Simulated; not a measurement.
## Computed properties of BaTiO$_{3}$

BaTiO3:
```
CELL_PARAMETERS angstrom
      5.68668     0.00000     0.00000
     -2.84334     4.92481     0.00000
      0.00000     0.00000    13.87690
ATOMIC_POSITIONS crystal
  Ba 0.66667 0.33333 0.90262
  Ba 0.33333 0.66667 0.09738
  Ba 0.33333 0.66667 0.40262
  Ba 0.66667 0.33333 0.59738
  Ba 0.00000 0.00000 0.25000
  Ba 0.00000 0.00000 0.75000
  Ti 0.66667 0.33333 0.15374
  Ti 0.33333 0.66667 0.84626
  Ti 0.33333 0.66667 0.65374
  Ti 0.66667 0.33333 0.34626
  Ti 0.00000 0.00000 0.00000
  Ti 0.00000 0.00000 0.50000
  O  0.16518 0.33035 0.91928
  O  0.83482 0.66965 0.08072
  O  0.83482 0.16518 0.41928
  O  0.16518 0.83482 0.58072
  O  0.66965 0.83482 0.91928
  O  0.33035 0.16518 0.08072
  O  0.83482 0.66965 0.41928
  O  0.16518 0.33035 0.58072
  O  0.16518 0.83482 0.91928
  O  0.83482 0.16518 0.08072
  O  0.33035 0.16518 0.41928
  O  0.66965 0.83482 0.58072
  O  0.03293 0.51646 0.75000
  O  0.96707 0.48354 0.25000
  O  0.51646 0.03293 0.25000
  O  0.48354 0.96707 0.75000
  O  0.48354 0.51646 0.75000
  O  0.51646 0.48354 0.25000
```

Space group P6_3/mmc (No. 194); conventional cell a = b = 5.6867 Å, c = 13.8769 Å, α = β = 90.00°, γ = 120.00°.

Method: DFT-PBEsol with PAW potentials. Geometry: relaxed at this level of theory. Other levels are named where they apply.

Cell and energy:

| Item | Result |
|---|---|
| Volume per atom | 12.95 Å³ |
| Density | 5.98 g/cm³ |
| Formation energy from the elements (no fitted shifts) | -3.17 eV/atom |

Electronic structure:

| Property | Result |
|---|---|
| Band gap | 1.84 eV (direct) |
| Valence-band maximum | at Γ |
| Conduction-band minimum | at Γ |
| Electron effective mass | 0.61, 0.61, 0.72 mₑ (principal values) |
| Electron effective mass with spin–orbit coupling | 0.61, 0.61, 0.72 mₑ (principal values) |
| Hole effective mass | 2.8, 6.0, 6.0 mₑ (principal values) |
| HSE06 gap on the PBEsol cell | 3.34 eV |
| Gap with spin–orbit coupling | 1.84 eV |

Mechanics:

| Item | Value |
|---|---|
| Bulk modulus (Birch–Murnaghan fit) | 154 GPa |
| Pressure derivative B′ | 4.6 |
| Elastic constants (relaxed ions, GPa) | C11 = 274, C12 = 94.2, C13 = 87.1, C33 = 313, C44 = 65.3 |
| Mechanical stability | stable (all eigenvalues of C positive) |
| Hill bulk and shear moduli | 155 and 82.0 GPa |
| Young's modulus | 209 GPa |
| Poisson's ratio | 0.28 |
| Debye temperature from the elastic constants | 523 K |

The workflow started from a Materials Project entry (that database holds measured and hypothetical structures alike); the Crystallography Open Database files this formula in space group No. 194, but the cells were not matched. It is not the phase usual at ambient conditions (space group No. 99). The cell was relaxed with PBEsol under the symmetry of its start; whether a distortion lowers the energy is not shown. The run is not spin-polarised. The references are the lowest solids computed at this level, not always the standard phases (solids in place of the gases). Spin–orbit coupling is left out wherever it is not named.

Potentials: the later of the program's two PAW sets.
